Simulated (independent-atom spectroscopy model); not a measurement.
## Neutron scattering length density of Sc₂In

Material: Sc₂In, density 4.899 g/cm³ (from a DFT-relaxed cell). Calculated from tabulated bound coherent scattering lengths (real part) and cross sections, with absorption scaled as 1/v; nuclear scattering only. The compound holds a resonant absorber, so the scattering length and the 1/v rule are uncertain.

Wavelength 6 Å.

```
Scattering length density                                : 4.07 × 10⁻⁶ Å⁻²
Absorption coefficient                                   : 12.0 cm⁻¹
Incoherent coefficient                                   : 0.137 cm⁻¹
N × coherent cross section (no crystal structure)        : 0.578 cm⁻¹
1/e length, absorption and incoherent                    : 0.826 mm
X-ray scattering length density at Cu Kα (rₑNΣf₁, Henke) : 37.3 × 10⁻⁶ Å⁻²
```
